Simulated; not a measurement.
Question: La (dhcp (α-La type), space group No. 194) is relaxed with plane-wave PAW PBEsol. What lattice parameters of the conventional cell result?

Answer: a = 3.649 Å, c = 11.757 Å.

Space group P6_3/mmc (dhcp (α-La type)). Symmetry was held in the PBEsol relaxation. Axis ratios of metals converge slowly with the k-mesh, so a and c are less sure than the volume. Spin–orbit coupling is left out wherever it is not named.

Potentials: the earlier of the program's two PAW sets. The files were generated under PBE; for other functionals the program regenerates the frozen cores, and for LDA and PBEsol the local potential too.
